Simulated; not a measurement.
Starting cell, CaF$_{2}$ (fluorite):

```xyz
3
Lattice="0.0000 2.7555 2.7555 2.7555 0.0000 2.7555 2.7555 2.7555 0.0000" Properties=species:S:1:pos:R:3 pbc="T T T"
Ca     0.0000     0.0000     0.0000
F      4.1332     4.1332     4.1332
F      1.3777     1.3777     1.3777
```

The atoms are displaced by Q × the pattern below (from a DFPT mode at Γ, largest move 1; Q in Å), at fixed cell. It is one choice among 3 degenerate patterns.

| atom | x | y | z |
|---|---|---|---|
| Ca1 | 0.000 | 0.000 | 0.948 |
| F2 | 0.000 | 0.000 | -1.000 |
| F3 | 0.000 | 0.000 | -1.000 |

All values below come from PBE (plane waves to 420 eV, PAW, scalar-relativistic). k mesh 8×8×8 (Γ-centred), Fermi-Dirac smearing 0.05 eV. CaF2 was relaxed with its symmetry unable to fall. The relaxation of CaF2 began in Pca2_1 and ended in this group.

| Q (Å) | −dE/dQ from forces (eV/Å) |
|---|---|
| -0.180 | 2.717 |
| -0.150 | 2.232 |
| -0.120 | 1.759 |
| -0.090 | 1.302 |
| -0.060 | 0.859 |
| -0.030 | 0.427 |
| 0.000 | 0.000 |
| 0.030 | -0.427 |
| 0.060 | -0.859 |
| 0.090 | -1.302 |
| 0.120 | -1.759 |
| 0.150 | -2.232 |
| 0.180 | -2.717 |

Q: What harmonic wavenumber does the curvature at Q = 0 give?

A: 228 cm⁻¹. E″ = 14.19 eV/Å², M = Σ mᵢ|uᵢ|² = 74.0 u, ν̃ = 521.5·√(|E″|/M).

(For displaced atoms, the force is minus the slope of the energy, and its curvature is a force constant, which sets phonon frequencies.)
